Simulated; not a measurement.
Unnamed-code input:

Unnamed-code input:
```yaml
crystal:
  lattice:
    - [0.0, 2.437985157, 2.437985157]
    - [2.437985157, 0.0, 2.437985157]
    - [2.437985157, 2.437985157, 0.0]
  atoms:
    - { symbol: Co, position: [0.0, 0.0, 0.0] }
    - { symbol: W, position: [0.5, 0.5, 0.5] }
kpoints:
  mp_grid: { grid: [14, 14, 14] }
basis: { xc_grid: 2 }
hamiltonian:
  xc: pbe
  pseudopotentials: { paw: { folder: ./paw }, kind: paw }
scf:
  occupations: { method: gaussian, width: 0.1 }
relax:
  f_tol: 0.01
  max_steps: 60
  cell: { stress_tol: 0.015 }
output: { eigenvalues: true }
```

Output (shortened):

```
Relaxation: its limit of steps is 60 (relax.max_steps)
Pseudopotentials: kind: paw
Pseudopotential: Co, paw, valence charge 17
Pseudopotential: W, paw, valence charge 14
Functional definition: PBE
Crystal: 2 atoms, lattice volume = 28.982 Å³
Basis set: ecut = 420 eV, 537 PW (Γ), exchange–correlation on 48×48×48 points (8 copies of the dense FFT grid, shifted against one another)
Bands: 20, of which v1, the nominal top of the filled ones, is band 16 counted from 1 (15 counted from 0)
Symmetry: 48 space group operations
Space group: Fm-3m (ITA 225), of the structure as read, at distance tolerance 3.1e-5 Å
k-points: 104 of 2744
Initial density: superposition of atomic densities (chi_scale 0.1, normalization cell, long waves kept (reshape's long-wave potential 0.00 eV rms))
Initial wavefunctions: pseudopotential atomic-orbital guess
Eigensolver: davidson
Functional: x = pbe(κ = 0.804, μ = 0.2195149727645171), c = pbe(β = 0.06672455060314922)
all-band conjugate gradients solve this SCF's bands
SCF 1 converged in 10 iterations: F = -15510.393196 eV  dr2 = 5.60e-9
relax step   1: F+E_penalty+E_count = -15510.39319584 eV  Δ(F+E_penalty+E_count) = +0.000e0 eV  max|allowed force component| = 0.0 eV/Å  Δτ_max = 0.0000 Å  P = +0.027 GPa  Ω = 28.982 Å³  (10 SCF iters, dr2 threshold 1.00e-7 eV, accepted)
density extrapolation: transplant  |δρ|_rms = 6.039e-2 e/Å³  SAD shift = 2.853e-4 e/Å³
Crystal: 2 atoms, lattice volume = 28.986 Å³
Initial density: handed on by an earlier stage of this run
Initial wavefunctions: those handed on with the density
SCF 2 converged in 6 iterations: F = -15510.393193 eV  dr2 = 7.49e-13
relax step   2: F+E_penalty+E_count = -15510.39319277 eV  Δ(F+E_penalty+E_count) = +3.068e-6 eV  max|allowed force component| = 0.0 eV/Å  Δτ_max = 0.0000 Å  P = -0.007 GPa  Ω = 28.986 Å³  energy of the carried Pulay correction = -3.335e-6 eV  (6 SCF iters, …
Crystal: 2 atoms, lattice volume = 28.986 Å³
Initial wavefunctions: pseudopotential atomic-orbital guess (no wavefunctions were taken with the density)
SCF 3 converged in 9 iterations: F = -15510.393193 eV  dr2 = 2.94e-14
relax step   3: F+E_penalty+E_count = -15510.39319277 eV  Δ(F+E_penalty+E_count) = +7.276e-12 eV  max|allowed force component| = 0.0 eV/Å  Δτ_max = 0.0000 Å  P = -0.007 GPa  Ω = 28.986 Å³  stress off target by 6.95e-3 GPa  SCF on the basis re-selected at this …
SCF converged after 9 iterations
Stability not checked: this state was not tested for a lower state beside it, because too few of the mixer's solves of this state at the end of the SCF gave a …
Free energy (F): -15510.393193 eV
Harris-Foulkes:  -15510.393193 eV  (|F-HF|=7.28e-12)
Internal energy: -15510.377996 eV  (E = F + TS)
E sigma→0 (E₀):  -15510.385594 eV
Entropy (-TS):   -0.015197 eV (-7.599 meV/atom)
Fermi energy:    19.190081 eV
--- Per-component energies (eV) ---
  E_band       = -372.749722
  E_kinetic    = 713.344277
  E_local      = -3723.124982  (includes V_loc(G=0)·N_el)
  E_nonlocal   = 410.722012
  E_hartree    = 1646.670347
  E_xc         = -359.169140
  E_vxc        = -349.099404  (∫ρ·V_xc dr)
  E_paw        = -10149.652200  (= ΣΔE_a)
  E_vpaw       = -717.932433  (= ΣTr[D̂ρ^β])
  E_aug_tail   = 0.000126  (compensation charges beyond the density's cutoff)
  E_ewald      = -4049.168435
  E_smearing   = -0.015197  (= −TS)
  E_closure    = 0.000000  (closes the sum)
  Σ components = -15510.393193   (vs F -15510.393193, Δ=0.00e0)
--- Forces (eV/Å), atoms counted from 1 ---
  atom   1  Co     0.00000000     0.00000000     0.00000000
  atom   2  W      0.00000000     0.00000000     0.00000000
  max |Σ_I F_I| component: 0.0 eV/Å
--- Stress (GPa, compression-positive) ---
       -0.006955       0.000000       0.000000
        0.000000      -0.006955       0.000000
        0.000000       0.000000      -0.006955
  P = ⅓ Tr σ = -0.0070 GPa (-0.070 kbar)
  The stress holds the Pulay correction. Without it, at fixed plane waves, as pw.x and ABINIT print it: P = -0.1335 GPa
  The stress includes an estimate of the error left by incomplete SCF convergence (largest component  0.0000 GPa; it does not cover the PAW one-centre terms).
--- Band table (eV; the first three rows and the last of 104) ---
  k-point 0: bands = ["-76.0374", "-55.3636", "-39.3470", "-39.3470", "-39.3470", "-19.4724", "-19.4724", "-19.4724", "10.2110", "14.8766", "14.8766", "15.1851", "15.1851", "15.1851", "20.8576", "20.8576", "20.8576", "22.7642", "22.7642", "28.4392"]
  k-point 1: bands = ["-76.0374", "-55.3634", "-39.3471", "-39.3470", "-39.3470", "-19.4812", "-19.4744", "-19.4744", "10.3415", "14.9329", "14.9329", "15.1740", "15.2536", "15.2536", "20.7373", "20.8117", "20.8117", "22.5374", "22.5374", "28.6663"]
  k-point 2: bands = ["-76.0373", "-55.3627", "-39.3475", "-39.3472", "-39.3472", "-19.5060", "-19.4799", "-19.4799", "10.7242", "15.0973", "15.0973", "15.1503", "15.4569", "15.4569", "20.4124", "20.6492", "20.6492", "21.9937", "21.9937", "28.5006"]
  k-point 103: bands = ["-76.0365", "-55.3552", "-39.3548", "-39.3535", "-39.3482", "-19.5858", "-19.5663", "-19.5488", "14.7068", "14.9235", "15.4625", "15.8188", "16.9378", "17.7808", "18.3457", "19.1487", "19.6012", "20.9747", "22.7399", "23.3795"]
  band table: 20 of 20 bands, residual norms ≤ 1.0e-3 eV
--- Relaxed structure (2 steps of the walk, 2 accepted, 1 SCFs on fresh bases) ---
  F+E_penalty+E_count = -15510.39319277 eV   max|allowed force component| = 0.0 eV/Å   (the final SCF, on the basis selected at the relaxed cell)
to start a new deck from the relaxed geometry:
  cell:  # Å, volume = 28.9859 Å³
    - [0.0, 2.4381036635114204, 2.4381036635114204]
    - [2.4381036635114204, 0.0, 2.4381036635114204]
    - [2.4381036635114204, 2.4381036635114204, 0.0]
  atoms:
    - { symbol: Co, position: [0.0, 0.0, 0.0] }
    - { symbol: W, position: [0.5, 0.5, 0.5] }
```

Cost: around 8 core-seconds (rough) on shared cores.

The start of the workflow was typed in or built on a structure type; neither database checked (COD, Materials Project) lists it. Whether it is the stable phase at ambient conditions was not checked. Symmetry was held in the PBE relaxation; its stability against distortions is not shown here. The run is not spin-polarised. Its formation energy is positive at this level, so the cell may be metastable or incomplete. Spin–orbit coupling is left out wherever it is not named.

Potentials: the earlier of the program's two PAW sets.

The unnamed code is a plane-wave DFT program.
